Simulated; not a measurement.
Input file for the program:

Input:
```yaml
crystal:
  lattice:
    - [3.4476077217, 0.0, 0.0]
    - [0.0, 3.4476077217, 0.0]
    - [0.0, 0.0, 3.4476077217]
  atoms:
    - { symbol: Gd, position: [0.0, 0.0, 0.0], spin: 7.31 }
    - { symbol: Rh, position: [0.5, 0.5, 0.5], spin: -0.41 }
kpoints:
  mp_grid: { grid: [12, 12, 12] }
hamiltonian:
  xc: r2scan
  pseudopotentials: { kind: paw }
magnetization: { spin_polarized: true }
scf:
  occupations: { method: gaussian, width: 0.1 }
checkpoint: { read: metal.run }
output: { bader: true, populations: true }
```

Output (shortened):

```
Gd: projections on atomic orbitals take those of the free atom [Kr 4d10] 4f7 5s2 5p6 5d1 6s2, of charge +0.00 (hamiltonian.pseudopotentials.projection_atoms) …
Pseudopotential: Gd, paw, valence charge 18
Pseudopotential: Rh, paw, valence charge 17
Functional definition: r2SCAN
Crystal: 2 atoms, lattice volume = 40.978 Å³
Basis set: ecut = 500 eV, 1021 PW (Γ), exchange–correlation on 108×108×108 points (64 copies of the dense FFT grid, shifted against one another)
Bands: 26, of which v1, the nominal top of the filled ones, is band 18 counted from 1 (17 counted from 0)
Symmetry: 48 space group operations
Space group: Pm-3m (ITA 221), of the structure as read, at distance tolerance 3.4e-5 Å
k-points: 84 of 1728
Stability of the state it starts from, as read at its close in the collinear treatment (another_mixer)
Starting moments: Σ|m| = 7.72 μB on 2 of 2 sites; this step starts from the density that it was given
iter 1 solved again at ethr=4.72e-8 eV; its pass at ethr=3.10e-3 eV (dr2=1.65e-5 eV) is discarded
SCF iter   1: F=—  HF=-15763.059934 eV  |F-HF|=—  |Δ(HF+E_count)|=         —  Δρ=5.91e-7 (↑5.91e-7 ↓5.89e-7)  dr2=4.01e-10  dr2_τ=1.19e-11  dr2_m=6.39e-11  M=6.923 μB ∫|m|=7.724 μB  β_m=1.20  ethr=4.72e-8  ⟨swp⟩=3.2  Hψ=28837  notcnv=0
preconditioner: auto → Kerker (q_TF=auto, 2.658 Å⁻¹)
spin=Collinear: Kerker preconditioning applied to the charge; magnetization (m = ρ↑ − ρ↓) channel mixes plain (no charge-response kernel on spin).
SCF iter   2: F=-15763.059934 eV  HF=-15763.059934 eV  |F-HF|=2.35e-10  |Δ(HF+E_count)|=   2.95e-8  Δρ=4.98e-7 (↑4.98e-7 ↓4.17e-7)  dr2=2.42e-10  dr2_τ=1.79e-11  dr2_m=4.09e-11  M=6.923 μB ∫|m|=7.724 μB  ethr=1.15e-12  ⟨swp⟩=7.2  Hψ=17452  notcnv=0
SCF 1 converged in 2 iterations: F = -15763.059934 eV  dr2 = 2.42e-10
Stability not checked (another_mixer)
SCF converged after 2 iterations
Magnetization: 6.9232 μB (20.9616 up, 14.0384 down)
Absolute magnetization: 7.7240 μB (∫|ρ↑−ρ↓|, with the PAW one-centre terms)
Spin contamination: 0.2324 ħ² per cell (⟨S²⟩ above its minimum at these occupations)
Per-site moments (μB) at R_I (Å): [(7.088433209476286, 1.2316077960761813), (-0.395788539874696, 1.2316077960761813)]
Free energy (F): -15763.059934 eV
Harris-Foulkes:  -15763.059934 eV  (|F-HF|=2.35e-10)
Internal energy: -15763.055205 eV  (E = F + TS)
E sigma→0 (E₀):  -15763.057570 eV
Entropy (-TS):   -0.004729 eV (-2.364 meV/atom)
Fermi energy:    17.400116 eV
--- Per-component energies (eV) ---
  E_band       = -121.848133
  E_kinetic    = 979.779108
  E_local      = -3612.992765  (includes V_loc(G=0)·N_el)
  E_nonlocal   = 643.247512
  E_hartree    = 1401.531297
  E_xc         = -443.484912
  E_vxc        = -599.055717  (∫ρ·V_xc dr)
  E_paw        = -10073.977114  (= ΣΔE_a)
  E_vpaw       = -372.831811  (= ΣTr[D̂ρ^β])
  E_aug_tail   = 0.000611  (compensation charges beyond the density's cutoff)
  E_vtau       = 36.942060  (kinetic-family band-sum trace: ∫τ·v_τ [+ j·A + Jᵃ·Aᵃ] dr)
  E_ewald      = -4657.128307
  E_core_change = -0.030634  (= ΣΔE_core)
  E_smearing   = -0.004729  (= −TS)
  E_closure    =  0.000000  (closes the sum)
  Σ components = -15763.059934   (vs F -15763.059934, Δ=0.00e0)
  [band-id]    e_kinetic+e_local+e_nonlocal+2·e_hartree+e_vxc+e_vpaw+e_augmentation_tail+e_vtau = -121.848408   (vs E_band -121.848133, Δ=-2.75e-4)
--- Band table (eV; the first three rows and the last of 168) ---
  k-point 0 ↑: bands = ["-62.6334", "-29.7352", "-29.7352", "-29.7352", "-29.2013", "-5.7256", "-5.7256", "-5.7256", "11.0956", "12.4200", "12.4200", "12.4200", "12.4608", "12.4608", "12.4608", "12.4948", "13.3777", "13.3777", "15.6496", "15.6496", "15.6496", …
  k-point 1 ↑: bands = ["-62.6333", "-29.7415", "-29.7350", "-29.7350", "-29.1942", "-5.7697", "-5.7232", "-5.7232", "11.2397", "12.3979", "12.4210", "12.4210", "12.4502", "12.4608", "12.4608", "12.4882", "13.4591", "13.4815", "15.6458", "15.6458", "15.6813", …
  k-point 2 ↑: bands = ["-62.6331", "-29.7580", "-29.7345", "-29.7345", "-29.1755", "-5.8880", "-5.7166", "-5.7166", "11.6534", "12.3492", "12.4198", "12.4198", "12.4273", "12.4649", "12.4649", "12.4706", "13.6815", "13.7615", "15.6386", "15.6386", "15.7690", …
  k-point 83 ↓: bands = ["-63.0335", "-30.1879", "-30.1879", "-30.1879", "-25.3766", "-3.6429", "-3.6429", "-3.6429", "15.0249", "15.0249", "15.0249", "16.3895", "16.3895", "16.5800", "16.5800", "16.5800", "18.9273", "19.4890", "19.4890", "19.4890", …
--- Löwdin populations: 2 sites ---
  site symbol       q [e]    m [muB]
     0     Gd     17.8068     7.3134
     1     Rh     17.0986    -0.4100
  spilling = 0.002704 (of n_electrons = 35.000000)
--- Bader charges: 2 sites ---
  site symbol  charge [e]  shift [e]    m [muB]
     0     Gd      1.4328     0.0000     7.1881
     1     Rh     -1.4328     0.0000    -0.2648
  shift: an alarm, by how much a part of what the PAW files miss would move the charge. Where it is large, compare
  with a run on PAW files of another source; a small one proves nothing
  estimated error of the sums over rays = 2.3e-4 e
```

Cost: roughly 50 core-seconds on shared cores.

The workflow started from an entry of the Crystallography Open Database (COD). Whether it is the stable phase at ambient conditions was not checked. The r²SCAN relaxation kept the symmetry of its start; its stability against distortions is not shown here. Magnetic state: ferromagnetic order of the Gd moments, with a small opposite moment on Rh; not a proven ground state. The 4f shell is in the valence, and the state reached may lie above the lowest one. Other orbital occupations within this spin state were not tried. No Hubbard U is applied. Spin–orbit coupling is left out wherever it is not named.

Potentials: the later of the program's two PAW sets.

The program is a plane-wave DFT code.
